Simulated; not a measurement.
Values for one crystal, relaxed and computed with plane-wave PAW PBEsol; other levels are named.

```yaml
volume_per_atom: 19.39 Å³
band_gap: 0.95 eV (direct)
Electron effective mass with spin–orbit coupling: 0.11, 0.44, 1.1 mₑ (principal values)
Poisson's ratio: 0.37
hill_bulk_and_shear_moduli: 33.4 and 9.5 GPa
conduction_band_minimum: at Γ
Gap with spin–orbit coupling: 0.95 eV
```

Task: Which of these materials gives this?
A. Li2O, anti-fluorite
B. Ag2S, Cmcm (Ag on 4b, Ag on 4c, S on 4c)
C. ScF3, ReO3 type
D. AlP, zinc blende

Result: B, Ag2S, Cmcm (Ag on 4b, Ag on 4c, S on 4c)

The first step of the workflow began from a Materials Project structure, measured or hypothetical; the Crystallography Open Database copy checked does not list it. COD files the formula under space group No. 4, 14, so this cell is another polymorph or a model. Its standing as an ambient phase is unchecked. The PBEsol relaxation kept the symmetry of its start; whether a distortion lowers the energy is not shown. No spin polarisation was allowed. Point labels and valley counts follow the cell and symmetry of the run, lower than the named group. Scalar-relativistic: spin–orbit coupling is off unless named, which matters more the heavier the elements.

Potentials: the later of the program's two PAW sets.
